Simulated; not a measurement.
Ru2C:
```cif
data_CRu2
_chemical_formula_sum 'C1 Ru2'
_space_group_name_H-M_alt 'P 1'
_space_group_IT_number 1
_cell_length_a 2.77003
_cell_length_b 2.77003
_cell_length_c 4.96495
_cell_angle_alpha 90.000
_cell_angle_beta 90.000
_cell_angle_gamma 120.000
loop_
_space_group_symop_operation_xyz
  'x, y, z'
loop_
_atom_site_label
_atom_site_type_symbol
_atom_site_fract_x
_atom_site_fract_y
_atom_site_fract_z
_atom_site_occupancy
C1 C 0.00000 0.00000 0.00000 1
Ru1 Ru 0.33333 0.66667 0.26630 1
Ru2 Ru 0.66667 0.33333 0.73370 1
```

Relaxed with PBEsol.

Task: Decompose the optical modes at the zone centre into irreducible representations, and say which are infrared and Raman allowed.

Result: Point group -3m: Γ_opt = A1g + A2u + Eg + Eu. Infrared: A2u, Eu. Raman: A1g, Eg.

Task: Assign frequencies (DFPT, plane-wave PAW PBEsol).

Result: Eg 47, A1g 262, Eu 369, A2u 674 cm⁻¹.

Space group P-3m1. A made-up cell: these elements were put on the sites of a structure type; neither database checked (COD, Materials Project) lists it. Whether it is the stable phase at ambient conditions was not checked. The cell was relaxed with PBEsol under the symmetry of its start; of distortions, only those at the zone centre were tested. No spin polarisation was allowed. As this level gives no gap, phonon frequencies hold no LO–TO term and depend on the k-mesh and smearing (Fermi–Dirac, 0.1 eV here).

Potentials: the earlier of the program's two PAW sets. The files were generated under PBE; for other functionals the program regenerates the frozen cores, and for LDA and PBEsol the local potential too.
